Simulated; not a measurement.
## In$_{3}$Ru: computed property card

In$_{3}$Ru:
```
CELL_PARAMETERS angstrom
      7.08718     0.00000     0.00000
      0.00000     7.08718     0.00000
      0.00000     0.00000     7.36495
ATOMIC_POSITIONS crystal
  In 0.15596 0.15596 0.26306
  In 0.84404 0.84404 0.73694
  In 0.34404 0.65596 0.76306
  In 0.65596 0.34404 0.23694
  In 0.84404 0.84404 0.26306
  In 0.15596 0.15596 0.73694
  In 0.65596 0.34404 0.76306
  In 0.34404 0.65596 0.23694
  In 0.50000 0.00000 0.00000
  In 0.50000 0.00000 0.50000
  In 0.00000 0.50000 0.50000
  In 0.00000 0.50000 0.00000
  Ru 0.65499 0.65499 0.00000
  Ru 0.34501 0.34501 0.00000
  Ru 0.84501 0.15499 0.50000
  Ru 0.15499 0.84501 0.50000
```

Space group P4_2/mnm (No. 136); conventional cell a = b = 7.0872 Å, c = 7.3650 Å, α = β = γ = 90.00°.

Method: PBE (plane waves, PAW). Structure relaxed to zero pressure with the same functional. Other levels are named where they apply.

### Cell and energy

* **Volume per atom**: 23.12 Å³
* **Density**: 8.00 g/cm³
* **Formation energy from the elements (no fitted shifts)**: -0.14 eV/atom

### Electronic structure

* **Band gap**: 0.24 eV (indirect)
* **Valence-band maximum**: on the A–Z line, 12 % of the way from A
* **Conduction-band minimum**: on the Γ–Z line, 77 % of the way from Γ (2 equivalent valleys)
* **Smallest direct gap on the standard path**: 0.60 eV

The first step of the workflow began from a Materials Project structure, measured or hypothetical; the Crystallography Open Database copy checked does not list it. Its standing as an ambient phase is unchecked. The cell was relaxed with PBE under the symmetry of its start; its stability against distortions is not shown here. The run is not spin-polarised. The references are the lowest solids computed at this level, not always the standard phases. Spin–orbit coupling is left out wherever it is not named.

Potentials: the earlier of the program's two PAW sets.
